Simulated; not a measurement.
# Na₃Sc₂B₃O₉: Electric field gradients

The cell is a computed structure from the Materials Project (it need not be an observed phase), atoms as given.

```cif
data_Na3Sc2B3O9
_symmetry_space_group_name_H-M 'R-3c:H'
_symmetry_Int_Tables_number 167
_cell_length_a 8.6931
_cell_length_b 8.6931
_cell_length_c 20.1005
_cell_angle_alpha 90.000
_cell_angle_beta 90.000
_cell_angle_gamma 120.000
loop_
_atom_site_label
_atom_site_type_symbol
_atom_site_symmetry_multiplicity
_atom_site_Wyckoff_symbol
_atom_site_fract_x
_atom_site_fract_y
_atom_site_fract_z
Na Na 18 e 0.0012 0.3333 0.5833
Sc Sc 12 c 0.0000 0.0000 0.8281
B B 18 e 0.3278 0.3333 0.5833
O17 O 36 f 0.4494 0.1432 0.4571
O22 O 18 e 0.8212 0.8212 0.7500
```

One atom of each set is listed; the run and its k-mesh use a cell of 34 atoms with edges of 8.37, 8.37, 8.37 Å.

Level of theory: DFT, r2SCAN, plane waves and PAW, scalar-relativistic, 500 eV cutoff, Γ-centred 3×3×3 k-points, Fermi–Dirac smearing 0.02 eV.

V_zz is the principal component of the electric field gradient with the largest magnitude, η = (V_xx − V_yy)/V_zz and C_Q = eQV_zz/h. ν_Q = 3|C_Q|/[2I(2I − 1)].

²³Na: I = 3/2, Q = 104.0 mb; Sc-45: I = 7/2, Q = -220.0 mb; 11B: I = 3/2, Q = 40.59 mb; ¹⁷O: I = 5/2, Q = -25.58 mb. Quadrupole moments are those of Pyykkö's year-2017 table.

(1) Give the quadrupolar parameters of the distinct sites.

Results:

(1) 

| site | atoms | first shell | C_Q (MHz) | η | ν_Q (MHz) |
| --- | --- | --- | --- | --- | --- |
| Na | 6 | 8 O at 2.46–2.85 Å; also 1 B at 2.84 Å | -3.58 | 0.88 | 1.79 |
| Sc | 4 | 6 O at 2.03–2.21 Å | -5.87 | 0.00 | 0.419 |
| B | 6 | 3 O at 1.38–1.39 Å | 2.56 | 0.05 | 1.28 |
| O17 | 12 | 1 B at 1.38 Å, 1 Sc at 2.03 Å, angle 165°; also 3 Na at 2.46–2.85 Å | 3.59 | 0.88 | 0.539 |
| O22 | 6 | 1 B at 1.39 Å, 2 Sc at 2.21 Å; also 2 Na at 2.52 Å | -3.87 | 0.93 | 0.581 |

An axis of threefold or higher order runs through Sc, so V_zz lies along it and η is zero. At B V_zz stands upright on the plane through its three neighbours (within 1°).

The largest force is 0.3 eV/Å, so the atoms aren't at the calculated equilibrium and relaxing them would move these values. Where η is near 1 the sign of V_zz means little.

The run behind this (34 atoms in its input) took 55 s of wall time on one thread of AMD EPYC 9R14 (Zen 4). Command: `dft run input.yaml --threads 1 --pin off --max-ram 2560MiB --backend cpu --events-out ev --progress --plain --runs-dir out`. The host was shared with other jobs. The program was a development build.
